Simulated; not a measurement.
**Zn₂CdSe₃ and its competing phases**

Computed with an electronic-structure code, DFT PBE, scalar-relativistic, plane waves, PAW. All cells share a 420 eV cutoff and Γ-centred k meshes spaced at most about 0.3 Å⁻¹ (2π included). No spin polarisation.

Energies over the elements count from the elements' standard structures at the same level, with no fitted energy shifts.

These are static total energies at zero pressure. The reference form of Se is held partly by dispersion forces, which this level lacks.

The competitors are the elements and 9 reference phases of this chemical system (from databases or known types, among them CdSe, CdSe2, Zn3Cd, Zn3CdSe4, Zn4CdSe5, ZnCd3Se4, ZnCdSe2, ZnSe), relaxed at the same level; other known phases may be missing.

The candidate was reached from: Zn and Cd ordered on wurtzite sites.

```
CELL_PARAMETERS angstrom
4.14846 0.00000 0.00000
-2.07423 3.59267 0.00000
0.00000 0.00000 20.57005
ATOMIC_POSITIONS crystal
Zn 0.33333 0.66667 0.99768
Zn 0.33333 0.66667 0.33870
Zn 0.66667 0.33333 0.49768
Zn 0.66667 0.33333 0.83870
Cd 0.33333 0.66667 0.67054
Cd 0.66667 0.33333 0.17054
Se 0.33333 0.66667 0.11815
Se 0.33333 0.66667 0.45966
Se 0.33333 0.66667 0.80026
Se 0.66667 0.33333 0.30026
Se 0.66667 0.33333 0.61816
Se 0.66667 0.33333 0.95966
```

Task: Where does it stand against these competitors?

Result: Not stable. Its formation energy is -0.660 eV/atom. The lowest competing mixture at this composition is this:

```
phase      space group             source  share of atoms  ΔE_f (eV/atom)
 CdSe  F-43m (No. 216)  Materials Project          0.3333          -0.633
 ZnSe  F-43m (No. 216)  Materials Project          0.6667          -0.713
```

The mixture lies at -0.686 eV/atom, and the candidate lies 26 meV/atom above it. The candidate matches no cell in the subsets of the Crystallography Open Database and the Materials Project at hand. That margin is within the range where metastable phases are often made. Whether it is a true minimum wasn't tested by phonons.
